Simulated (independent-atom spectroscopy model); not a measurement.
Calculated: specular X-ray reflectivity by Parratt recursion with Névot-Croce roughness and Henke factors; no beam divergence or background; θ is the grazing angle of incidence, not 2θ. Photon energy 8047.8 eV (λ = 1.5406 Å).

Q: A film of CuO lies on MgO (density 3.58 g/cm³, roughness 0.75 nm). What thickness, density and surface roughness give this curve?

(θ (°), log₁₀ R): (0.100, -0.01), (0.150, -0.01), (0.200, -0.01), (0.250, -0.02), (0.300, -0.05), (0.350, -0.32), (0.400, -1.45), (0.450, -1.18), (0.500, -1.75), (0.550, -2.15), (0.600, -1.92), (0.650, -2.21), (0.700, -2.79), (0.750, -2.60), (0.800, -2.56), (0.850, -2.94), (0.900, -3.29), (0.950, -3.07), (1.000, -3.10), (1.050, -3.47), (1.100, -3.70), (1.150, -3.51), (1.200, -3.57), (1.250, -3.91), (1.300, -4.08), (1.350, -3.93), (1.400, -3.99), (1.450, -4.29), (1.500, -4.45), (1.550, -4.33), (1.600, -4.39), (1.650, -4.65), (1.700, -4.80), (1.750, -4.72), (1.800, -4.78), (1.850, -5.00), (1.900, -5.15), (1.950, -5.11), (2.000, -5.16), (2.050, -5.35), (2.100, -5.50), (2.150, -5.49), (2.200, -5.54), (2.250, -5.71), (2.300, -5.85), (2.350, -5.87), (2.400, -5.93), (2.450, -6.07), (2.500, -6.21), (2.550, -6.26), (2.600, -6.32), (2.650, -6.45), (2.700, -6.58), (2.750, -6.65), (2.800, -6.71), (2.850, -6.83), (2.900, -6.96), (2.950, -7.04), (3.000, -7.12), (3.050, -7.23)

A: The curve was made with thickness 21.4 nm, density 6.01 g/cm³ and roughness 0.52 nm. In a fit the fringe spacing fixes the thickness, the fringe contrast, and the critical angle where the film's is the higher one, the density, and the decay at high angle the roughness. Three successive clear minima on this grid, from 1.5° to 1.9°, give λ/(2Δsin θ) ≈ 22 nm without a refraction correction.
